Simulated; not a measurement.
### Question
LiIn in space group Fd-3m (No. 227; In on 8a, Li on 8b) is relaxed with the unnamed program at the PBE level (PAW). What lattice parameters of the conventional cell result?

### Answer
a = 6.903 Å.

The workflow started from an entry of the Crystallography Open Database (COD). Whether it is the stable phase at ambient conditions was not checked. Symmetry was held in the PBE relaxation; its stability against distortions is not shown here.

Potentials: the later of the program's two PAW sets.
